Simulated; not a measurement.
How far is this SbSe2 from the hull?

Theory: DFT PBE, scalar-relativistic, plane waves, PAW. All cells share a 420 eV cutoff and Γ-centred k meshes spaced at most about 0.3 Å⁻¹ (about 0.25 or finer for metals, 2π included). No spin polarisation.

Formation energies are uncorrected and refer to the elements' standard structures at the same level.

All energies are static (0 K, no zero-point motion). Weakly bound directions are ill-defined at this level, which has no dispersion term (Sb2Se3 Pnma). These runs have no spin–orbit coupling, which can matter for Sb. In SbSe2 F-43m an odd number of electrons in the primitive cell allows no gap without spin; a larger cell or a magnetic state could open one. The reference form of Se is held partly by dispersion forces, which this level lacks.

The competitors are the elements and 2 reference phases of this chemical system (from databases or known types: Sb2Se3, SbSe), relaxed at the same level; other known phases may be missing.

The candidate was reached from: random cell.

```
CELL_PARAMETERS angstrom
0.00000 3.43586 3.43586
3.43586 0.00000 3.43586
3.43586 3.43586 0.00000
ATOMIC_POSITIONS crystal
Sb 0.50000 0.50000 0.50000
Se 0.00000 0.00000 0.00000
Se 0.75000 0.75000 0.75000
```

Question: Where does it stand against these competitors?

Answer: Not stable. Its formation energy is 0.414 eV/atom. The lowest competing mixture at this composition is this:

| phase | space group | source | share of atoms | ΔE_f (eV/atom) |
| --- | --- | --- | --- | --- |
| Se | - | element | 0.1667 | 0.000 |
| Sb2Se3 | Pnma (No. 62) | Materials Project | 0.8333 | -0.263 |

The mixture lies at -0.219 eV/atom, and the candidate lies 0.63 eV/atom above it. The candidate matches no cell in the subsets of the Crystallography Open Database and the Materials Project at hand. The margin is far too high for a likely synthesis.
